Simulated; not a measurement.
The relaxed structure here is a generated cell of Mo: the first start was made by placing the elements on the sites of a structure type, and the end was not matched to a known phase here, so it may be hypothetical. Known forms of Mo include space group No. 229.

A relaxed structure of Mo. Space group Pm-3n (No. 223). These are PBEsol (plane waves to 420 eV, PAW, scalar-relativistic) values and carry that method's errors.

```cif
data_Mo8
_chemical_formula_sum 'Mo8'
_space_group_name_H-M_alt 'Pm-3n'
_space_group_IT_number 223
_space_group_name_Hall '-P 4n 2 3'
_cell_length_a 4.99510
_cell_length_b 4.99510
_cell_length_c 4.99510
_cell_angle_alpha 90.000
_cell_angle_beta 90.000
_cell_angle_gamma 90.000
loop_
_atom_site_label
_atom_site_type_symbol
_atom_site_symmetry_multiplicity
_atom_site_Wyckoff_symbol
_atom_site_fract_x
_atom_site_fract_y
_atom_site_fract_z
_atom_site_occupancy
Mo1 Mo 6 c 0.00000 0.50000 0.25000 1
Mo2 Mo 2 a 0.00000 0.00000 0.00000 1
```

```yaml
volume_per_atom: 15.58 Å³
band_gap: no gap (metallic)
Density of states at the Fermi level: about 0.60 states/eV/atom (0.05 eV Fermi–Dirac broadening, 9×9×9 k-mesh)
shortest_distances: Mo–Mo 2.50 Å
k-mesh: 9×9×9
```

Band energies at high-symmetry points (eV from the Fermi level; labels of this space group; no spin-orbit coupling), from −5 eV up to 2.0 eV:

```
point                                                                                                                                                                                          energies
-----  ------------------------------------------------------------------------------------------------------------------------------------------------------------------------------------------------
Γ               -4.82 -4.82 -4.12 -4.12 -4.12 -3.66 -3.56 -3.19 -3.19 -3.19 -2.65 -2.60 -2.60 -2.60 -1.85 -1.85 -1.50 -1.50 -0.96 -0.96 -0.96 -0.59 -0.59 -0.59 1.20 1.20 1.20 1.25 1.25 1.25 1.58 1.58
X                           -4.89 -4.89 -3.93 -3.93 -3.69 -3.69 -3.50 -3.50 -3.02 -3.02 -2.27 -2.27 -2.12 -2.12 -1.30 -1.30 -1.13 -1.13 -0.80 -0.80 -0.56 -0.56 0.32 0.32 0.60 0.60 0.81 0.81 1.60 1.60
M      -4.78 -4.72 -4.72 -4.41 -4.29 -4.15 -4.15 -3.10 -2.90 -2.90 -2.82 -2.74 -2.60 -2.27 -2.27 -1.96 -1.76 -1.50 -1.33 -1.33 -1.32 -1.00 -1.00 0.14 0.15 0.15 0.40 1.11 1.17 1.77 1.78 2.01 2.02 2.02
R                         -4.22 -4.22 -4.22 -4.22 -4.22 -4.22 -3.21 -3.21 -3.15 -3.15 -3.15 -3.15 -2.24 -2.24 -2.24 -2.24 -2.24 -2.24 -0.88 -0.88 -0.88 -0.88 -0.88 -0.88 0.98 0.98 0.98 0.98 0.98 0.98
```

No spin polarisation in the result.

The run could not lose the symmetry of its start; a randomly shaken copy of 8 atoms returns to this structure.

All atoms sit on sites fixed by symmetry, so only the cell could relax.
